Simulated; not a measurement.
**Screening candidate structures of Lu5F3**

Level of theory: DFT PBE, scalar-relativistic, plane waves, PAW. The screen uses 420 eV, coarse Γ-centred meshes (up to 0.6 Å⁻¹ on the start cell), Gaussian smearing of 0.2 eV, tolerances of 0.08 eV/Å and 0.8 GPa and 16 steps at most, with the symmetry of each start kept. No spin polarisation. Energies are free energies per atom, good to about 0.1 eV/atom between metallic cells, end volumes are rough, and groups of ends are read at 0.1 Å.

The candidates are structure types from databases with the species swapped, cells proposed by chemical analogy and random cells on Wyckoff sites, with guessed sizes. Not shown: 7 further candidates, unfinished, in doubt or set aside.

```tsv
#	made from	sites	V start (Å³/atom)
1	random sites (P4/mmm)	Lu 4o, 1b; F 2f, 1d	22.2
2	Al3Ni5 cell (Cmmm)	Lu 2a, 4e, 4h; F 2b, 4j	17.7
3	proposed by analogy (I4/mcm)	Lu 16k, 4b; F 4a, 8h	18.1
4	random sites (P31m)	Lu 1a, 3c, 1a; F 3c	18.4
5	Ga3Pt5 cell (Cmmm)	Lu 2b, 4e, 4h; F 2a, 4j	16.7
6	random sites (P6/mmm)	Lu 3f, 1a, 1b; F 3g	22.2
7	Ti3Al5 cell (Pmmm)	Lu 1c, 1a, 1f, 2s; F 2r, 1h	19.9
8	proposed by analogy (I4/mcm)	Lu 4c, 16l; F 8h, 4a	18.1
9	proposed by analogy (R-3m)	Lu 6c, 6c, 3a; F 6c, 3b	18.1
10	proposed by analogy (P6_3/mcm)	Lu 6g, 4d; F 6g	18.1
11	random sites (P-42m)	Lu 4n, 1c; F 2e, 1a	20.7
12	random sites (P4mm)	Lu 2c, 2c, 1b; F 1a, 1b, 1a	21.8
13	Yb3Si5 cell (P-62m)	Lu 2d, 3g; F 3f	22.8
```

Problem. What does the screen give?

Solution. The lowest end has space group R-3m (No. 166) and 23.4 Å³/atom; only candidate 9 reaches it. The lowest start before relaxing, candidate 9, is that one. 2 other ends lie within 0.1 eV/atom of it, so the top isn't resolved yet.

| # | E start (eV/atom) | E end (eV/atom) | end group | V end (Å³/atom) | finished | same end as |
| --- | --- | --- | --- | --- | --- | --- |
| 9 | 0.15 | 0.00 | R-3m | 23.4 | yes | - |
| 8 | 0.56 | 0.03 | I4/mcm | 21.0 | stopped early | - |
| 5 | 1.01 | 0.04 | Cmmm | 22.2 | stopped early | - |
| 2 | 0.92 | 0.06 | Cmmm | 22.1 | stopped early | 5 |
| 11 | 0.23 | 0.15 | P-42m | 21.4 | yes | - |
| 3 | 0.75 | 0.22 | I4/mcm | 25.3 | yes | - |
| 10 | 0.65 | 0.28 | P6_3/mcm | 24.5 | yes | - |
| 7 | 0.88 | 0.30 | Pmmm | 21.8 | stopped early | - |
| 4 | 6.75 | 0.32 | P31m | 31.3 | stopped early | - |
| 12 | 2.52 | 0.41 | P4mm | 23.6 | yes | - |
| 13 | 2.38 | 0.47 | P-62m | 24.0 | stopped early | - |
| 6 | 1.15 | 0.54 | P6/mmm | 20.9 | stopped early | - |
| 1 | 2.60 | 0.60 | P4/mmm | 22.0 | stopped early | - |

Energies count from the lowest end; groups are read at 0.1 Å. Cells stopped early, at the step cap or the time limit, are upper bounds. Ends are matched loosely, so a merged end can be a slightly distorted copy, and ends listed apart can be strained forms of one structure.

The runs shown took about 130 CPU minutes on AMD EPYC 7R43 64-Core Processor (Zen 3), a shared host. Some candidate types were left out of the draw beforehand, so a known form may be missing.
